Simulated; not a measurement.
Relaxed CaPb (space group P4/mmm):

```
CaPb
1.0
    3.58069     0.00000     0.00000
    0.00000     3.58069     0.00000
    0.00000     0.00000     4.58793
Ca Pb
1 1
Direct
  0.00000   0.00000   0.00000
  0.50000   0.50000   0.50000
```

In each cell atom 2 (Pb, nearest neighbour Ca at 3.417 Å; its periodic images, 3.6 Å or more away, move with it) moves by s·(0.577, 0.577, 0.577) (along Cartesian [111]), the rest being held.

These are r2SCAN (plane waves to 500 eV, PAW, scalar-relativistic) values and carry that method's errors. k mesh 11×11×8 (Γ-centred), Fermi-Dirac smearing 0.05 eV. Energies are smeared free energies. With partly filled bands, energies and forces of such displacements shift with the k mesh and the smearing. On this mesh the relaxed cell isn't quite at rest: it carries a pressure of 0.1 GPa (compression positive) at the zero of the scan. CaPb was relaxed with its symmetry unable to fall. Spin-orbit coupling is left out, though Pb is heavy. This structure of CaPb comes from the Materials Project and wasn't matched to a measured cell, so whether it has been observed is unchecked. The zero of ΔE is the undisplaced structure.

The scan covers s from -0.340 to 0.340 Å in 11 points.

**Question.** Is this a single well or a double well?

**Answer.** A single well with its minimum at or next to zero displacement.

**Question.** Is the energy the same for equal positive and negative displacements?

**Answer.** Even: the same for both signs. With its periodic images moving along, the atom's site symmetry in this cell is 4/mmm.

**Question.** What is the force constant k = d²E/ds² of this move at s = 0?

**Answer.** 2.31 eV/Å².

(A displaced cell: forces are minus the slopes of the energy, force constants its curvatures, and phonons follow from these.)
